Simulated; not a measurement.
Formation energies at 0 K from plane-wave PAW PBEsol, against the elements in the same set-up, with no fitted corrections:

```csv
phase,ΔH_f (eV/atom)
"TiAl, CsCl type",-0.263
"Ti3Al, P6_3/mmc (Al on 2c, Ti on 6h)",-0.275
"TiAl2, Cmmm (Ti on 4i, Al on 2b, Al on 2d, Al on 4j)",-0.429
"TiAl3, Cu3Au type",-0.372
```

### Question
Is TiAl3, Cu3Au type stable against these phases and the elements?

### Answer
The lowest competing mixture is 0.75 TiAl2 + 0.25 Al (fractions of atoms) at -0.321 eV/atom, so it lies 51 meV/atom below it and is stable within this set. The set lacks the usual tetragonal form of TiAl3 (D0_22 type), which is the more stable one, so the Cu3Au type isn't the true ground state at this composition. The full set behind this holds at least three quarters of the ordered compounds of these elements in the selection from the Crystallography Open Database that was checked; others could change the result.

Not the usual ambient phase: TiAl, CsCl type; TiAl3, Cu3Au type. Standing as an ambient phase not checked: TiAl2, Cmmm (Ti on 4i, Al on 2b, Al on 2d, Al on 4j). Unstable at this level: TiAl, CsCl type. All cells were relaxed under the symmetry of their starts (and spin orders); stability against distortions was not tested throughout. Rows with no word on spin ran without spin polarisation.

Potentials: the later of the program's two PAW sets.

Formation energies count from the lowest solids of the elements computed at the same level, not from gases.
